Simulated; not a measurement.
Data:

YN:
```xyz
2
Lattice="0.0000 2.4530 2.4530 2.4530 0.0000 2.4530 2.4530 2.4530 0.0000" Properties=species:S:1:pos:R:3 pbc="T T T"
N      0.0000     0.0000     0.0000
Y      2.4530     2.4530     2.4530
```

This is the PBE-relaxed structure.

**Question.** All from the unnamed program at the PBE level (PAW), unless another level is named. Estimate the band gap.

**Answer.** 0.21 eV (indirect).

**Question.** What about the weight of the valence-edge state by species (Voronoi cells)?

**Answer.** N 94 %, Y 6 %.

**Question.** What about the conduction-band minimum?

**Answer.** at X (3 equivalent valleys).

Space group Fm-3m (rock salt). The PBE relaxation kept the symmetry of its start. The run is not spin-polarised. Scalar-relativistic: spin–orbit coupling is off unless named, which matters more the heavier the elements.

Potentials: the later of the program's two PAW sets.
